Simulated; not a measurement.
MgSe:
```xyz
2
Lattice="0.0000 2.9735 2.9735 2.9735 0.0000 2.9735 2.9735 2.9735 0.0000" Properties=species:S:1:pos:R:3 pbc="T T T"
Se     4.4602     4.4602     4.4602
Mg     0.0000     0.0000     0.0000
```

This is the r²SCAN-relaxed structure.

All from the unnamed program at the r²SCAN level (PAW), unless another level is named. Estimate the electron effective mass.

0.21 mₑ (isotropic).

Next, the hole effective mass, band 2 of 3 at the edge?

1.2 along [100], 1.2 along [110], 3.1 along [111] (mₑ).

Next, the hole effective mass with spin–orbit coupling, band 2 of 2 at the edge?

0.35 along [100], 0.31 along [110], 0.30 along [111] (mₑ).

Next, the HSE06 gap on the r²SCAN cell?

3.62 eV.

Give the valence-band maximum.

at Γ.

Next, the weight of the conduction-edge state by species (Voronoi cells)?

Mg 60 %, Se 40 %.

Space group F-43m (zinc blende). A made-up cell: these elements were put on the sites of a structure type; the Crystallography Open Database copy checked does not list it. COD files the formula under space group No. 225, so this cell is another polymorph or a model. Its standing as an ambient phase is unchecked. The r²SCAN relaxation kept the symmetry of its start; whether a distortion lowers the energy is not shown. Scalar-relativistic: spin–orbit coupling is off unless named, which matters more the heavier the elements.

Potentials: the later of the program's two PAW sets.
